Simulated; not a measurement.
TaRu and its competing phases

The calculation used DFT PBE, scalar-relativistic, plane waves, PAW. Settings: cutoff 420 eV, Γ-centred meshes spaced at most about 0.3 Å⁻¹, and about 0.25 Å⁻¹ or finer for metals (2π included), Gaussian smearing. No spin polarisation.

Formation energies are uncorrected and refer to the elements' standard structures at the same level.

Temperature and zero-point effects are left out. These runs have no spin–orbit coupling, which can matter for Ta.

The competitors are the elements and 4 reference phases of this chemical system (from databases or known types: Ta3Ru, Ta3Ru2, TaRu, TaRu3), relaxed at the same level; other known phases may be missing.

The candidate was reached from: random cell.

Space group Fm-3m (No. 225). a = 5.207 Å, b = 5.207 Å, c = 5.207 Å, α = 90.00°, β = 90.00°, γ = 90.00°
```tsv
atom	site	symmetry	x	y	z
Ta	4a	m-3m	0.0000	0.0000	0.0000
Ru	4b	m-3m	0.5000	0.0000	0.0000
```

Question: Is it stable, and against what?

Answer: Not the lowest form: another structure of the same formula lies lower. Its formation energy is 0.345 eV/atom. The lowest competing phase at this composition is this:

| phase | space group | source | share of atoms | ΔE_f (eV/atom) |
| --- | --- | --- | --- | --- |
| TaRu | P4/mmm (No. 123) | COD | 1.0000 | -0.309 |

The candidate lies 0.65 eV/atom above this phase. The candidate matches no cell in the subsets of the Crystallography Open Database and the Materials Project at hand. A phase this far over the hull is unlikely to be made. It has the rock salt type.
